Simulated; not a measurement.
How far is this LuH₃ from the hull?

Computed with DFT PBE, scalar-relativistic, plane waves, PAW. All cells share a 420 eV cutoff and Γ-centred k meshes spaced at most about 0.3 Å⁻¹ (about 0.25 or finer for metals, 2π included). No spin polarisation.

Energies over the elements count from the elements' standard structures at the same level (H₂ as a molecule), with no fitted energy shifts.

These are static total energies at zero pressure. With hydrogen, zero-point motion can shift formation energies by some tens of meV/atom.

The competitors are the elements and 2 reference phases of this chemical system (from databases or known types: LuH2, LuH3), relaxed at the same level; other known phases may be missing.

The candidate was reached from: random cell.

Space group P6/mmm (No. 191). a = 4.184 Å, b = 4.184 Å, c = 6.148 Å, α = 90.00°, β = 90.00°, γ = 120.00°
| atom | site | symmetry | x | y | z |
| --- | --- | --- | --- | --- | --- |
| Lu | 1b | 6/mmm | 0.0000 | 0.0000 | 0.5000 |
| Lu | 1a | 6/mmm | 0.0000 | 0.0000 | 0.0000 |
| H | 6i | 2mm | 0.5000 | 0.0000 | 0.9219 |

Question: Where does it stand against these competitors?

Answer: Not the lowest form: another structure of the same formula lies lower. Its formation energy is 0.326 eV/atom. The lowest competing phase at this composition is this:

```
phase      space group             source  share of atoms  ΔE_f (eV/atom)
 LuH3  P-3c1 (No. 165)  Materials Project          1.0000          -0.574
```

The candidate lies 0.90 eV/atom above this phase. The candidate matches no cell in the subsets of the Crystallography Open Database and the Materials Project at hand. The margin is far too high for a likely synthesis.
